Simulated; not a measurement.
Relaxed BaSi2 (space group P-3m1):

```
CELL_PARAMETERS angstrom
      4.03529     0.00000     0.00000
     -2.01765     3.49467     0.00000
      0.00000     0.00000     5.19902
ATOMIC_POSITIONS crystal
  Ba 0.00000 0.00000 0.00000
  Si 0.66667 0.33333 0.55891
  Si 0.33333 0.66667 0.44109
```

Scan: atom 2 (Si, nearest neighbour Si at 2.409 Å; its periodic images, 4.0 Å or more away, move with it) is displaced towards the nearest neighbour, direction (-0.838, 0.484, -0.254) in Cartesian axes, by s. The other atoms stay.

Calculation: PBEsol (plane waves to 420 eV, PAW, scalar-relativistic). k mesh 11×11×7 (Γ-centred), Fermi-Dirac smearing 0.05 eV. Energies are smeared free energies. With partly filled bands, energies and forces of such displacements shift with the k mesh and the smearing. BaSi2 was relaxed with its symmetry unable to fall. This structure of BaSi2 comes from the Materials Project and wasn't matched to a measured cell, so whether it has been observed is unchecked; the measured ambient cells at hand have space group No. 62. The zero of ΔE is the undisplaced structure. The last digit holds for this mesh only.

```tsv
s (Å)	ΔE (meV/cell)
-0.480	819.4
-0.384	552.7
-0.288	327.4
-0.192	153.3
-0.096	40.6
0.000	0.0
0.096	44.6
0.192	194.2
0.288	473.6
0.384	922.0
0.480	1601.5
```

### Question
What force constant k = d²E/ds² at s = 0 does the table give?

### Answer
9.2 eV/Å². It is the second difference of the nearest points, corrected with the next pair.

### Question
With k = 9.23 eV/Å² from the forces, is the well harmonic out to s = 0.480 Å?

### Answer
½ks² = 1063 meV/cell against the computed 1601 meV/cell, so the well is stiffer than harmonic there.

(A displaced cell: forces are minus the slopes of the energy, force constants its curvatures, and phonons follow from these.)
